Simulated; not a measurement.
NaTl-type PaMn

Level of theory: DFT, PBEsol, scalar-relativistic, collinear spin; plane waves to 420 eV with PAW datasets, 8×8×8 k-mesh, Gaussian smearing of 0.05 eV. The datasets are the program's generated set soft_2.

```
CELL_PARAMETERS angstrom
0.00000 3.29432 3.29432
3.29432 0.00000 3.29432
3.29432 3.29432 0.00000
ATOMIC_POSITIONS crystal
Pa 0.75000 0.75000 0.75000
Pa 0.50000 0.50000 0.50000
Mn 0.00000 0.00000 0.00000
Mn 0.25000 0.25000 0.25000
```

The start was a prototype's sites filled with these elements, not a measured cell.

Magnetic state: ferrimagnetic, site spin moments Pa -0.40; Mn 2.44 μB.

At this volume the pressure is -7.2 GPa, so the search was stopped short, and this level's equilibrium lies at a smaller volume.

Path: Γ–X–U | K–Γ–L–W–X, with Γ = (0.000, 0.000, 0.000), X = (0.500, 0.000, 0.500), U = (0.625, 0.250, 0.625), K = (0.375, 0.375, 0.750), L = (0.500, 0.500, 0.500), W = (0.500, 0.250, 0.750) in reciprocal vectors of the calculation's cell.

Levels between -4 and 4 eV from the Fermi level at the path's named points:
| point | spin | below E_F (eV) | above E_F (eV) |
| --- | --- | --- | --- |
| Γ | up | -3.82 -3.82 -1.85 -1.85 -1.85 -1.16 -1.16 -1.16 -0.59 -0.59 -0.24 -0.24 -0.24 | 0.67 0.89 0.89 0.89 2.27 2.27 2.42 2.48 2.48 2.48 2.60 2.60 2.60 3.18 3.18 3.18 |
| Γ | down | -3.18 -3.18 -0.83 -0.83 -0.83 | 0.40 0.57 0.57 0.57 0.62 0.62 0.62 0.80 0.80 0.80 1.62 1.62 2.27 2.27 2.27 2.39 2.42 2.42 2.42 2.94 2.94 2.94 3.59 3.59 |
| X | up | -2.30 -2.30 -2.28 -2.28 -1.84 -1.84 -1.08 -1.08 -0.88 -0.88 -0.77 -0.77 | 1.01 1.01 1.34 1.34 1.43 1.43 2.44 2.44 2.68 2.68 2.77 2.77 3.17 3.17 3.46 3.46 |
| X | down | -3.68 -3.68 -1.48 -1.48 -1.12 -1.12 -0.79 -0.79 -0.54 -0.54 | 0.40 0.40 0.68 0.68 0.84 0.84 1.54 1.54 2.33 2.33 2.62 2.62 2.91 2.91 2.93 2.93 3.52 3.52 4.00 4.00 |
| U and K | up | -3.65 -2.48 -2.34 -2.21 -2.09 -2.06 -1.91 -1.28 -1.14 -0.97 -0.88 -0.76 -0.30 | 0.76 0.78 1.10 1.46 1.51 1.71 1.77 2.41 2.46 2.51 2.57 2.76 2.88 3.27 3.68 |
| U and K | down | -3.74 -3.23 -1.91 -1.41 -1.16 -1.01 -0.93 -0.67 -0.30 -0.27 -0.25 | 0.53 0.56 0.73 0.88 1.44 1.57 1.73 1.84 2.19 2.40 2.46 2.50 2.56 2.90 3.09 3.11 3.22 |
| L | up | -3.22 -3.10 -2.65 -2.65 -2.15 -2.15 -1.95 -1.60 -1.60 -1.57 -1.57 -1.31 -0.33 -0.33 | 0.66 0.66 0.98 1.00 1.72 2.11 2.11 2.15 2.19 2.19 2.48 2.48 3.03 3.09 3.36 3.36 |
| L | down | -2.85 -2.83 -2.19 -2.19 -1.39 -1.39 -0.73 -0.26 -0.26 -0.11 -0.11 | 0.02 0.71 0.74 1.05 1.05 1.56 1.56 1.88 2.39 2.39 2.40 2.40 2.63 2.64 2.64 2.85 2.87 3.79 3.79 |
| W | up | -3.78 -3.78 -2.72 -2.72 -2.12 -2.12 -1.72 -1.72 -1.42 -1.42 -0.78 -0.78 -0.51 -0.51 | 0.65 0.65 1.38 1.38 1.56 1.56 2.22 2.22 2.57 2.57 2.64 2.64 3.00 3.00 |
| W | down | -3.50 -3.50 -1.89 -1.89 -0.79 -0.79 -0.71 -0.71 -0.19 -0.19 -0.04 -0.04 | 0.33 0.33 1.48 1.48 1.73 1.73 2.00 2.00 2.29 2.29 2.63 2.63 2.66 2.66 3.59 3.59 |

Task: By these bands, is it a metal or an insulator, and if it has a gap, where are the band edges on this path?

Result: A metal: bands cross the Fermi level.

For elements this heavy, spin–orbit coupling would shift levels and gaps; it isn't included here. The run wasn't fully tested for a lower electronic state. Site moments are of spin, integrated over atomic spheres. The antiparallel order was set by the start and isn't a prediction.

Time and hardware: the run behind this (4 atoms in its input, 2 SCF iterations) took 18 s of wall time on 4 threads (processor not recorded). The program was a development build.
